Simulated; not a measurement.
## A decomposition energy, worked out: YLu2F3

The calculation used DFT PBE, scalar-relativistic, plane waves, PAW. All cells share a 420 eV cutoff and Γ-centred k meshes spaced at most about 0.3 Å⁻¹ (about 0.25 or finer for metals, 2π included). No spin polarisation.

Energies over the elements count from the elements' standard structures at the same level (F₂ as a molecule), with no fitted energy shifts.

These are static total energies at zero pressure.

A trial structure of YLu2F3 (reached from: Li3MnAs2 type (P-4m2); relaxed: space group P-4m2 (No. 115), a = 3.503 Å, c = 9.579 Å) has a formation energy of -2.158 eV/atom. At its composition the lowest mixture among the elements and 4 reference phases computed alike (others may be missing) consists of these:

```tsv
phase	source	ΔE_f (eV/atom)
Lu (solid)	element	0.000
YF3 (Pnma)	COD	-4.114
```

Q: Write the balanced decomposition and find its energy per atom, per formula unit and per mole of formula units.

A: Balancing Y, Lu and F gives YLu2F3 → 2 Lu + YF3. The left side holds 6 atoms, and the products take 2/6 (Lu) and 4/6 (YF3) of them. The mixture therefore lies at 2/6 × (0.000) + 4/6 × (-4.114) = -2.743 eV/atom. The reaction energy is -2.743 − (-2.158) = -0.585 eV/atom. Times 6 atoms that is -3.510 eV per YLu2F3, and times 96.485 it is -339 kJ per mole of YLu2F3. Decomposition is downhill, so the trial structure is unstable against this mixture.
